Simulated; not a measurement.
The relaxed structure here is a generated cell of B: the first start was made by placing the elements on the sites of a structure type, and the end was not matched to a known phase here, so it may be hypothetical.

A relaxed structure of B. Method: r2SCAN (plane waves to 500 eV, PAW, scalar-relativistic).

```
CELL_PARAMETERS angstrom
     -1.13149     1.13149     2.65972
      1.13149    -1.13149     2.65972
      1.13149     1.13149    -2.65972
ATOMIC_POSITIONS crystal
  B  0.75000 0.25000 0.50000
  B  0.00000 0.00000 0.00000
```

Q: Find the space group and the Wyckoff positions (tolerance 0.01 Å).

A: Space group I4₁/amd, origin choice 1 (No. 141); a = 2.263 Å, b = 2.263 Å, c = 5.319 Å, α = 90.00°, β = 90.00°, γ = 90.00°

```json
[
 {"atom": "B", "site": "4a", "symmetry": "-4m2", "x": "0.0000", "y": "0.0000", "z": "0.0000"}
]
```

Q: Give the shortest distances between elements (the closest pairs, up to four, under 3.6 Å).

A: B–B 1.75 Å.

```yaml
volume_per_atom: 6.81 Å³
density: 2.64 g/cm³
band_gap: no gap (metallic)
Density of states at the Fermi level: about 0.13 states/eV/atom (0.05 eV Fermi–Dirac broadening, 29×29×29 k-mesh)
```

No spin polarisation in the result.

The run could not lose the symmetry of its start, so the end can be a saddle point.

All atoms sit on sites fixed by symmetry, so only the cell could relax.
